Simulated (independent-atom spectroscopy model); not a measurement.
**Cs₂PSe₅: photoelectron survey**

Material: Cs₂PSe₅, density 3.911 g/cm³ (from a DFT-relaxed cell). Peak areas are calculated for a homogeneous solid (computed cross sections, dipole angular factors, TPP-2M paths, tabulated binding energies of the elements, no chemical shifts). The TPP-2M gap parameter is set to 0, which shortens the paths if the solid is an insulator. The tabulated P 2p energy lies about 5 eV above that of elemental phosphorus, near the values of phosphates. At this photon energy non-dipole terms are ignored and TPP-2M is extrapolated. Listed are full shells bound by more than 14 eV, with kinetic energy above 150 eV and area above 1 % of the strongest (a doublet is listed only if both partners pass the cuts on binding and kinetic energy, and then whole if its stronger partner passes 1 %); Auger lines and the 2s levels of N, O and F are left out, and shallow levels are bands in real solids.

Conditions: photon energy 5414.7 eV, 54.7° between source and analyser.

```csv
binding energy (eV),assignment,relative intensity
22.7,Cs 5s,1.1
54.6,Se 3d5/2,1.9
55.5,Se 3d3/2,1.3
77.5,Cs 4d5/2,4.5
79.8,Cs 4d3/2,3.2
160.7,Se 3p3/2,16.3
161.3,Cs 4p3/2,10.5
166.5,Se 3p1/2,8.9
172.4,Cs 4p1/2,5.9
189.3,P 2s,1.6
229.6,Se 3s,17.4
232.3,Cs 4s,6.3
726.6,Cs 3d5/2,24.1
740.5,Cs 3d3/2,17.3
1003.0,Cs 3p3/2,45.8
1071.0,Cs 3p1/2,25.1
1211.0,Cs 3s,23.0
1433.9,Se 2p3/2,100.0
1474.3,Se 2p1/2,53.9
1652.0,Se 2s,82.9
2145.5,P 1s,17.2
```

Q: How do the shares of the listed intensity compare with the atomic fractions?

A: Se: 60.4 % of the intensity, 62.5 % of the atoms; Cs: 35.6 % of the intensity, 25.0 % of the atoms; P: 4.0 % of the intensity, 12.5 % of the atoms. Subshell cross sections and mean free paths differ from peak to peak.
